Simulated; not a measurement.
A starting guess for Al:

```
CELL_PARAMETERS angstrom
      0.00000     2.02500     2.02500
      2.02500     0.00000     2.02500
      2.02500     2.02500     0.00000
ATOMIC_POSITIONS crystal
  Al 0.00000 0.00000 0.00000
```

### Question
What pressure does the unnamed program at the r²SCAN+D4 level (PAW) find here?

### Answer
-4.9 GPa.

### Question
Cell and atoms are relaxed under the start's symmetry. What changes?

### Answer
The volume shrinks by 5.7 % and the energy changes by -15 meV/atom; space group Fm-3m. Structure at the end of this first relaxation, on a 14×14×14 k-mesh:
```
CELL_PARAMETERS angstrom
      0.00000     1.98612     1.98612
      1.98612     0.00000     1.98612
      1.98612     1.98612     0.00000
ATOMIC_POSITIONS crystal
  Al 0.00000 0.00000 0.00000
```

The cell was relaxed with r²SCAN+D4 under the symmetry of its start. The pairwise dispersion correction was not fitted to metals.

Potentials: the later of the program's two PAW sets.
